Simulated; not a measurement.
**A decomposition energy, worked out: Ga3BAs4**

Level of theory: DFT PBE, scalar-relativistic, plane waves, PAW. All cells share a 420 eV cutoff and Γ-centred k meshes spaced at most about 0.3 Å⁻¹ (2π included). No spin polarisation.

Formation energies are uncorrected and refer to the elements' standard structures at the same level.

Temperature and zero-point effects are left out. The reference form of As is held partly by dispersion forces, which this level lacks.

A trial structure of Ga3BAs4 (reached from: Ga and B ordered on zinc blende sites; relaxed: space group I-42m (No. 121), a = 5.517 Å, c = 10.951 Å) has a formation energy of -0.197 eV/atom. At its composition the lowest mixture among the elements and 4 reference phases computed alike (others may be missing) consists of these:

| phase | source | ΔE_f (eV/atom) |
| --- | --- | --- |
| As (solid) | element | -0.001 |
| B6As (R-3m) | Materials Project | -0.174 |
| GaAs (F-43m) | COD | -0.352 |

The lowest database cell of As (-0.001) lies slightly below the reference, hence the non-zero entry.

Q: Write the balanced decomposition and find its energy per atom, per formula unit and per mole of formula units.

A: Balancing Ga, B and As gives 6 Ga3BAs4 → 5 As + B6As + 18 GaAs. The left side holds 48 atoms, and the products take 5/48 (As), 7/48 (B6As) and 36/48 (GaAs) of them. The mixture therefore lies at 5/48 × (-0.001) + 7/48 × (-0.174) + 36/48 × (-0.352) = -0.289 eV/atom. The reaction energy is -0.289 − (-0.197) = -0.092 eV/atom. Times 8 atoms that is -0.736 eV per Ga3BAs4, and times 96.485 it is -71 kJ per mole of Ga3BAs4. Decomposition is downhill, so the trial structure is unstable against this mixture.
